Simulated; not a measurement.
InAs (rock salt), relaxed with LDA (plane waves, PAW): a = 5.6001 Å, b = 5.6001 Å, c = 5.6001 Å, α = 90.00°, β = 90.00°, γ = 90.00°.

```
Quantity                              Result
------------------------------------  ------
ΔH_f (eV/atom)                         -0.07
B₀ by P(V) fit (GPa)                    76.8
K_Hill (GPa)                            76.6
G_Hill (GPa)                            32.1
highest Γ mode, no LO–TO term (cm⁻¹)     127
Θ_D (K)                                  252
```

Task: The same phase is relaxed and computed with PBEsol in the same code. What are the cell and these values now?

Result: a = b = c = 5.652 Å, α = β = γ = 90.00°.

* **ΔH_f (eV/atom)**: -0.06
* **B₀ by P(V) fit (GPa)**: 71.7
* **K_Hill (GPa)**: 71.5
* **G_Hill (GPa)**: 29.5
* **highest Γ mode, no LO–TO term (cm⁻¹)**: 122
* **Θ_D (K)**: 242

Not the usual ambient phase: InAs, rock salt. All cells were relaxed under the symmetry of their starts (and spin orders); stability against distortions was not tested throughout. Scalar-relativistic: spin–orbit coupling is off unless named, which matters more the heavier the elements.

Potentials: the later of the program's two PAW sets.

The program is a plane-wave DFT code.

Formation energies count from the lowest solids of the elements computed at the same level, not from gases.
